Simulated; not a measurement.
Here is the system:

CaF$_{2}$:
```xyz
12
Lattice="5.9034 0.0000 0.0000 0.0000 3.5642 0.0000 0.0000 0.0000 6.9522" Properties=species:S:1:pos:R:3 pbc="T T T"
Ca     1.4789     0.8911     6.1989
Ca     4.4245     2.6732     0.7533
Ca     1.4728     2.6732     2.7228
Ca     4.4306     0.8911     4.2294
F      2.8437     0.8911     1.1313
F      3.0597     2.6732     5.8209
F      0.1080     2.6732     4.6074
F      5.7954     0.8911     2.3448
F      3.7902     2.6732     2.9498
F      2.1132     0.8911     4.0024
F      5.0649     0.8911     6.4259
F      0.8385     2.6732     0.5263
```

This is the PBEsol-relaxed structure.

**Question.** All from PBEsol in a plane-wave PAW code, unless another level is named. Predict the electron effective mass.

**Answer.** 0.52, 0.52, 0.56 mₑ (principal values).

**Question.** Predict the band gap.

**Answer.** 7.71 eV (direct).

**Question.** Next, the HSE06 gap on the PBEsol cell?

**Answer.** 10.09 eV.

Space group Pnma. The workflow started from a Materials Project entry (that database holds measured and hypothetical structures alike); the Crystallography Open Database copy checked does not list it. It is not the phase usual at ambient conditions (space group No. 225). The PBEsol relaxation kept the symmetry of its start; whether a distortion lowers the energy is not shown.

Potentials: the earlier of the program's two PAW sets. The files were generated under PBE; for other functionals the program regenerates the frozen cores, and for LDA and PBEsol the local potential too.
